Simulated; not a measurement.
Input file of a DFT run on CmBi with the program:

```yaml
crystal:
  lattice:
    - [5.5108175724, 0.0, 0.0]
    - [-2.7554087862, 4.7725080133, 0.0]
    - [0.0, 0.0, 12.831329801]
  atoms:
    - { symbol: Cm, position: [0.6666666667, 0.3333333333, 0.0313829473], spin: 7.0 }
    - { symbol: Cm, position: [0.3333333333, 0.6666666667, 0.2813829473], spin: 7.0 }
    - { symbol: Bi, position: [0.6666666667, 0.3333333333, 0.2812170526] }
    - { symbol: Bi, position: [0.3333333333, 0.6666666667, 0.0312170526] }
    - { symbol: Cm, position: [0.6666666667, 0.3333333333, 0.5313829474], spin: -7.0 }
    - { symbol: Cm, position: [0.3333333333, 0.6666666667, 0.7813829474], spin: -7.0 }
    - { symbol: Bi, position: [0.6666666667, 0.3333333333, 0.7812170526] }
    - { symbol: Bi, position: [0.3333333333, 0.6666666667, 0.5312170526] }
basis:
  ecutwfc: 420
  ecutrho_ratio: 4
kpoints:
  mp_grid: { grid: [3, 3, 1] }
hamiltonian:
  xc: pbe
  hubbard: { sites: [{ species: Cm, l: f, u_eff: 4.0 }] }
scf:
  occupations: { method: gaussian, width: 0.05 }
output:
  forces: true
  stress: true
  eigenvalues: true
  populations: true
  hubbard: { sites: [{ species: Cm, l: f }] }
magnetization:
  spin_polarized: true
```

This is a trial structure: such lanthanide and actinide compounds mostly take the rock-salt structure.

What the program printed, in part:

```
Bi: projections on atomic orbitals take those of the free atom [Xe 4f14] 5d10 6s2 6p3, of charge +0.00 (hamiltonian.pseudopotentials.projection_atoms); the dataset's partial waves leave at most 4.7e-5 of an orbital's norm unspanned inside its sphere
Pseudopotentials: kind: paw
Pseudopotential: Cm, paw, valence charge 18, recommended cutoff 420 eV (normal), Cm.paw
Pseudopotential: Bi, paw, valence charge 15, recommended cutoff 420 eV (normal), Bi.paw
Crystal: 8 atoms, lattice volume = 337.469 Å³
Basis set: ecut = 420 eV, 6625 PW (Γ), exchange–correlation on 80×80×180 points (8 copies of the dense FFT grid, shifted against one another)
Bands: 96, of which v1, the nominal top of the filled ones, is band 66 counted from 1 (65 counted from 0)
Symmetry: 6 space group operations
Space group: P3m1 (ITA 156), of the structure as read, at distance tolerance 7.0e-5 Å
Magnetic group: BNS 156.52 (UNI 1282), of the structure as read, at distance tolerance 7.0e-5 Å
k-points: 3 of 9 (time reversal used)
Initial density: superposition of atomic densities (chi_scale 0.1, normalization cell)
Starting moments: Σ|m| = 28 μB on 4 of 8 sites
Starting magnetic order: antiferromagnet; a translation exchanges its spin sublattices: spin-degenerate at every k-point
Initial wavefunctions: pseudopotential atomic-orbital guess
Functional: x = pbe(κ = 0.804, μ = 0.21951), c = pbe(β = 0.06672)
```

SCF trace (energy estimate counted from the last row):
```
iteration  ΔE (eV)  density residual (eV)
        1   -0.848                 4.26e0
        2   -0.293                 1.83e0
        3    0.022                8.49e-2
        4    0.007                2.55e-2
        5  3.1e-03                4.57e-3
        6  1.1e-03                1.10e-3
        7  3.3e-04                1.09e-4
        8  4.1e-05                1.26e-5
        9  5.0e-06                1.81e-6
       10  1.0e-06                2.29e-7
       11    0.000                2.58e-8
```

```
SCF 1 converged in 11 iterations: F = -114366.077737 eV  dr2 = 2.58e-8
SCF converged after 11 iterations
Magnetization:  0.0000 μB (66.0000 up, 66.0000 down)
Absolute magnetization: 29.3336 μB (∫|ρ↑−ρ↓|, with the PAW one-centre terms)
Per-site moments (μB) at R_I (Å): [(6.98122, 1.31244), (6.98114, 1.31244), (-0.05051, 1.31244), (-0.05006, 1.31244), (-6.98122, 1.31244), (-6.98114, 1.31244), (0.05051, 1.31244), (0.05007, 1.31244)]
Free energy (F): -114366.077737 eV
E sigma→0 (E₀):  -114366.074603 eV
Entropy (-TS):   -0.006269 eV (-0.784 meV/atom)
Fermi energy:    8.960046 eV
--- Forces (eV/Å), atoms counted from 1 ---
  atom   1  Cm     0.00000000     0.00000000     0.00127486
  atom   2  Cm     0.00000000     0.00000000    -0.00661559
  atom   3  Bi     0.00000000     0.00000000     0.02157019
  atom   4  Bi     0.00000000     0.00000000    -0.01622869
  atom   5  Cm     0.00000000     0.00000000     0.00127572
  atom   6  Cm     0.00000000     0.00000000    -0.00661721
  atom   7  Bi     0.00000000     0.00000000     0.02157140
  atom   8  Bi     0.00000000     0.00000000    -0.01622911
--- Stress (GPa, compression-positive) ---
       -0.456280       0.000000       0.000000
        0.000000      -0.456280       0.000000
        0.000000       0.000000       0.634052
  P = ⅓ Tr σ = -0.0928 GPa (-0.928 kbar)
--- Löwdin populations: 8 sites ---
  site symbol       q [e]    m [muB]
     0     Cm     17.5659     7.2743
     1     Cm     17.5659     7.2742
     2     Bi     15.3902    -0.1151
     3     Bi     15.3901    -0.1139
     4     Cm     17.5659    -7.2743
     5     Cm     17.5659    -7.2742
     6     Bi     15.3902     0.1151
     7     Bi     15.3901     0.1139
--- Occupation matrices: 4 shells (run DFT+U table (all-electron-ortho-atomic); ε = 1.32e-4) ---
  Cm0 f_5F up     Tr n = 6.9931  λ = 0.998 0.999 0.999 0.999 0.999 1.000 1.000
  Cm0 f_5F dn     Tr n = 0.0625  λ = 0.003 0.003 0.008 0.009 0.013 0.013 0.013
  Cm1 f_5F up     Tr n = 6.9931  λ = 0.998 0.999 0.999 0.999 0.999 1.000 1.000
  Cm1 f_5F dn     Tr n = 0.0626  λ = 0.003 0.003 0.008 0.009 0.013 0.013 0.013
  Cm4 f_5F up     Tr n = 0.0625  λ = 0.003 0.003 0.008 0.009 0.013 0.013 0.013
  Cm4 f_5F dn     Tr n = 6.9931  λ = 0.998 0.999 0.999 0.999 0.999 1.000 1.000
  Cm5 f_5F up     Tr n = 0.0626  λ = 0.003 0.003 0.008 0.009 0.013 0.013 0.013
  Cm5 f_5F dn     Tr n = 6.9931  λ = 0.998 0.999 0.999 0.999 0.999 1.000 1.000
```

In short (PBE+U): pressure -0.1 GPa, gap on the mesh zero (metallic), site spin moments Cm 6.98, -6.98; Bi -0.05, 0.05 μB, largest force component 0.022 eV/Å.

Total energies depend on the potentials used, so only differences within one code and one set of settings carry meaning.

For elements this heavy, spin–orbit coupling would shift levels and gaps; it isn't included here. The program warned that another magnetic order may lie lower. Site moments are of spin, integrated over atomic spheres. The k-mesh is coarse, so small energy differences aren't converged.

Run time: the PBE+U single point behind this (8 atoms in its input) took 25 s of wall time on 2 threads (processor not recorded). The program was a development build.
